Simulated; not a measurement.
SnSe (rock salt)

```yaml
crystal:
  lattice:
    - [0.00000, 3.03044, 3.03044]
    - [3.03044, 0.00000, 3.03044]
    - [3.03044, 3.03044, 0.00000]
  atoms:
    - { symbol: Sn, position: [0.50000, 0.50000, 0.50000] }
    - { symbol: Se, position: [0.00000, 0.00000, 0.00000] }
```

The slice is a {100} plane (indices of the conventional cell) through the point (0.000, 0.000, 0.000) (fractional), spanned by u = [100] and v = [0 1 -1] in vectors of this cell: u (4.29 Å) and v (4.29 Å, at 90° to u). It covers one period; positions are fractions (u, v).

All values below come from PBE (plane waves to 420 eV, PAW, scalar-relativistic). k mesh 9×9×9. Near the nuclei the fields are pseudised (PAW); where an atom keeps semicore shells as valence, they peak there. At this level the bands of SnSe touch or barely overlap. SnSe was relaxed with its symmetry unable to fall. The relaxation of SnSe began in P3_121 and ended in this group. This is one of several known forms of SnSe; the measured ambient cells at hand have space group No. 62.

Q: What is the ELF at the density minimum of the shortest Sn–Se line in this plane (3.03 Å)?

A: 0.3.

Q: What is the valence density on the shortest Sn–Se line in this plane (3.03 Å), at its minimum between the atoms?

A: 0.22 e/Å³.

Q: Sketch the electron localisation function (ELF) on this plane as a map.

A: 
| v \ u | 0.00 | 0.09 | 0.19 | 0.28 | 0.38 | 0.47 | 0.56 | 0.66 | 0.75 | 0.84 | 0.94 |
|---|---|---|---|---|---|---|---|---|---|---|---|
| 0.88 | 0.63 | 0.75 | 0.78 | 0.59 | 0.24 | 0.16 | 0.17 | 0.33 | 0.69 | 0.80 | 0.70 |
| 0.75 | 0.75 | 0.72 | 0.56 | 0.34 | 0.30 | 0.33 | 0.33 | 0.30 | 0.39 | 0.64 | 0.74 |
| 0.62 | 0.29 | 0.25 | 0.27 | 0.32 | 0.30 | 0.12 | 0.16 | 0.35 | 0.30 | 0.25 | 0.27 |
| 0.50 | 0.06 | 0.11 | 0.29 | 0.36 | 0.11 | x | x | 0.24 | 0.34 | 0.23 | 0.08 |
| 0.38 | 0.29 | 0.25 | 0.27 | 0.32 | 0.30 | 0.12 | 0.16 | 0.35 | 0.30 | 0.25 | 0.27 |
| 0.25 | 0.75 | 0.72 | 0.56 | 0.34 | 0.30 | 0.33 | 0.33 | 0.30 | 0.39 | 0.64 | 0.74 |
| 0.12 | 0.63 | 0.75 | 0.78 | 0.59 | 0.24 | 0.16 | 0.17 | 0.33 | 0.69 | 0.80 | 0.70 |
| 0.00 | x | x | 0.79 | 0.70 | 0.29 | 0.07 | 0.10 | 0.45 | 0.75 | 0.75 | x |

Values: electron localisation function (ELF). Points within 0.5 Å of a nucleus are blanked (x), as the pseudised field means little there.
